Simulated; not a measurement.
GaN (CsCl type, Pm-3m) under volume change, PBEsol (plane waves, PAW), scaled uniformly.

```tsv
V (Å³/atom)	E − E(relaxed) (meV/atom)	P (GPa)
8.981	51.1	19.83
9.277	21.5	12.26
9.573	5.1	5.68
9.869	0.0	0.01
10.166	4.4	-4.63
10.462	16.7	-8.51
10.758	35.6	-11.86
```

### Question
What does a third-order Birch–Murnaghan fit give for V₀, B₀ and B′?

### Answer
V₀ = 9.88 Å³/atom, B₀ = 169 GPa, B′ = 4.6.

A made-up cell: these elements were put on the sites of a structure type; neither database checked (COD, Materials Project) lists it. It is not the phase usual at ambient conditions (space group No. 186, 216). Symmetry was held in the PBEsol relaxation. At this level the phase is dynamically unstable (imaginary phonons).

Potentials: the earlier of the program's two PAW sets. The files were generated under PBE; for other functionals the program regenerates the frozen cores, and for LDA and PBEsol the local potential too.
